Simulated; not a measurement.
Al$_{2}$Cu:
```
CELL_PARAMETERS angstrom
     -2.99768     2.99768     2.41270
      2.99768    -2.99768     2.41270
      2.99768     2.99768    -2.41270
ATOMIC_POSITIONS crystal
  Cu 0.75000 0.75000 0.00000
  Cu 0.25000 0.25000 0.00000
  Al 0.15926 0.65926 0.81852
  Al 0.84074 0.34074 0.18148
  Al 0.34074 0.15926 0.50000
  Al 0.65926 0.84074 0.50000
```

Relaxed with PBEsol.

Q: Decompose the optical modes at the zone centre into irreducible representations, and say which are infrared and Raman allowed.

A: Point group 4/mmm: Γ_opt = A1g + 2A2g + A2u + B1g + B1u + B2g + 2Eg + 2Eu. Infrared: A2u, Eu. Raman: A1g, B1g, B2g, Eg.

Q: Assign frequencies (DFPT, plane-wave PAW PBEsol).

A: Eg 145, Eu 150, B1u 188, A2u 193, A2g 217, B1g 250, Eg 261, B2g 279, A1g 284, Eu 297, A2g 325 cm⁻¹.

Subscripts of B labels follow the axes of the standard setting.

Space group I4/mcm. The PBEsol relaxation kept the symmetry of its start; of distortions, only those at the zone centre were tested. The run is not spin-polarised. As this level gives no gap, phonon frequencies hold no LO–TO term and depend on the k-mesh and smearing (Fermi–Dirac, 0.1 eV here).

Potentials: the earlier of the program's two PAW sets. The files were generated under PBE; for other functionals the program regenerates the frozen cores, and for LDA and PBEsol the local potential too.
